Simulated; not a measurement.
## PaPb in the CsCl-type structure

Method: LDA, scalar-relativistic; collinear spin; PAW, 420 eV, 8×8×8 k-mesh, Gaussian smearing of 0.05 eV; PAW files: the program's generated set soft_2.

```yaml
crystal:
  lattice:
    - [3.71688, 0.00000, 0.00000]
    - [0.00000, 3.71688, 0.00000]
    - [0.00000, 0.00000, 3.71688]
  atoms:
    - { symbol: Pa, position: [0.00000, 0.00000, 0.00000] }
    - { symbol: Pb, position: [0.50000, 0.50000, 0.50000] }
```

This is a trial structure made by placing the elements on a prototype's sites, so it needn't be the stable form.

Magnetic state: ferromagnetic, site spin moments Pa 0.38 μB.

Cell and atoms are those of this level's equilibrium.

The cell has space group Pm-3m (read at 0.01 Å). In it the stress is 0.10, 0.10, 0.10, 0.00, 0.00, 0.00 GPa and the largest force component 0.000 eV/Å. Each change below starts from this cell, without further relaxation. Stress is in GPa, positive in compression, in the order xx, yy, zz, yz, xz, xy; energies are counted from the cell above and are free energies with the smearing's entropy, which match forces and stress in a metal.

Problem. What happens when atom 1 (Pa) is moved by 0.12 Å along x?

Solution. The energy changes by 38.4 meV per cell, and the force on it along the shift is -0.623 eV/Å (−F/u = 5.19 eV/Å²). Stress: -0.71, 1.11, 1.11, 0.00, 0.00, 0.00. Spin moments: Pa 0.30 μB.
| atom | Fx (eV/Å) | Fy | Fz |
| --- | --- | --- | --- |
| Pa1 | -0.623 | 0.000 | 0.000 |
| Pb2 | 0.623 | 0.000 | 0.000 |
In a harmonic crystal the energy would rise by −½F·u = ½ × 5.19 × 0.12² eV = 37.4 meV, which matches.

Problem. What stress follows from an engineering strain of -1 % in yy, atoms carried along?

Solution. 1.65, -0.17, 1.65, 0.00, 0.00, 0.00 GPa; the energy changes by -0.1 meV per cell. Spin moments: Pa 0.28 μB.
The stress across the strain changes more than along it (C12 over C11 with clamped atoms), which a stable cubic crystal can't show: the cell is unstable or the mesh too coarse.
The stress changes with the wrong sign for a stable crystal (a clamped-atom constant of about -27 GPa), so the cell is unstable against this strain on this mesh; in a metal a finer mesh can change the sign.

The equation of state at this level isn't smooth, a sign that the magnetic state shifts with volume and isn't converged in the mesh. Spin–orbit coupling, which matters for such heavy elements, is left out. The run wasn't fully tested for a lower electronic state. Site moments are of spin, integrated over atomic spheres. No antiparallel order was tried.

Time and hardware: 7 of the runs behind this (inputs of 2 atoms) took 3.4 to 14 s of wall time each (median 6.4 s), on 4 threads (processor not recorded). The program was a development build.
